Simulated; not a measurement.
One crystal and one scan (energy over volume and axial ratio) at two levels, PBE (plane waves to 420 eV, PAW, scalar-relativistic) and PBEsol (plane waves to 420 eV, PAW, scalar-relativistic), each from its own relaxed cell and on its own mesh. The cell shown is that of PBE.

NbP (NbAs type, space group I4_1md)

```xyz
4
Lattice="-1.6735 1.6735 5.7134 1.6735 -1.6735 5.7134 1.6735 1.6735 -5.7134" Properties=species:S:1:pos:R:3 pbc="T T T"
Nb     0.0000     0.0000    11.4185
Nb     0.0000     1.6735     2.8484
P      0.0000     0.0000     4.7618
P      1.6735     0.0000     1.9051
```

Two coordinates are scanned: the volume, and the ratio of the stretch along z (the conventional c axis) to the stretch across it. Atoms keep their fractional coordinates.

Energies are smeared free energies. NbP is run without spin polarisation. NbP was placed on the NbAs prototype, which is its known crystal structure. NbP was relaxed with its symmetry unable to fall. As the atoms are clamped, bonds stretch with the cell, which overstates energies and stresses. With partly filled bands, the response to shear is sensitive to the k mesh, so small differences along c/a are uncertain. Percentages come from the unrounded values.

Results of PBE:

- Lattice constant a (Å): 3.347
- Lattice constant c (Å): 11.43
- Relaxed volume (Å³/atom): 16.00
- Modulus against c/a change at fixed volume, (3/4V)·∂²E/∂(ln c/a)² (fit, atoms clamped) (GPa): 100

Q: Estimate the PBEsol values.

A: 
| quantity | PBEsol | PBE − PBEsol |
|---|---|---|
| Lattice constant a (Å) | 3.320 | +0.027 (+0.8 %) |
| Lattice constant c (Å) | 11.29 | +0.14 (+1.2 %) |
| Relaxed volume (Å³/atom) | 15.56 | +0.44 (+2.9 %) |
| Modulus against c/a change at fixed volume, (3/4V)·∂²E/∂(ln c/a)² (fit, atoms clamped) (GPa) | 107 | -7 (-7 %) |

PBE gives the higher value for: lattice constant a; lattice constant c; relaxed volume. PBE gives the lower value for: modulus against c/a change at fixed volume. (PBE) At this level the bands of NbP touch or barely overlap. (PBEsol) At this level the bands of NbP touch or barely overlap. Neither level is exact: the differences show how much the result hangs on the functional.

(Under strain, the slope of the energy per volume gives the stress and its curvature an elastic modulus.)
